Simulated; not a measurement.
# Property card for two-dimensional CaS

CaS:
```
CELL_PARAMETERS angstrom
      3.94972     0.00000     0.00000
      0.00000     3.94972     0.00000
      0.00000     0.00000    32.00000
ATOMIC_POSITIONS crystal
  Ca 0.00000 0.50000 0.45808
  S  0.50000 0.00000 0.45359
  S  0.00000 0.50000 0.54641
  Ca 0.50000 0.00000 0.54192
```
Free-standing layer in the xy plane with vacuum along z and no interaction between images.

Method: plane-wave PAW PBE. Lattice and atoms are relaxed at this level; other levels are named.

**Structure**

- In-plane lattice: a = 3.950 Å
- Distance between the outermost nuclei: 2.97 Å

**Electronic structure**

- Band gap: 2.66 eV (direct)
- Valence-band maximum: at Γ
- Conduction-band minimum: at Γ
- Ionisation potential (Kohn–Sham): 4.92 eV
- Electron affinity (Kohn–Sham): 2.26 eV
- Electron effective mass, in the valley at Γ: 0.31 mₑ
- Hole effective mass, in the valley at Γ: band 1: 0.86 mₑ; band 2: 0.28 mₑ

Space group P4/nmm (square). The layer was typed in or built on a layer type; whether it exists free-standing was not checked. The cell was relaxed with PBE under the symmetry of its start; its stability against distortions is not shown here.

Potentials: the later of the program's two PAW sets.
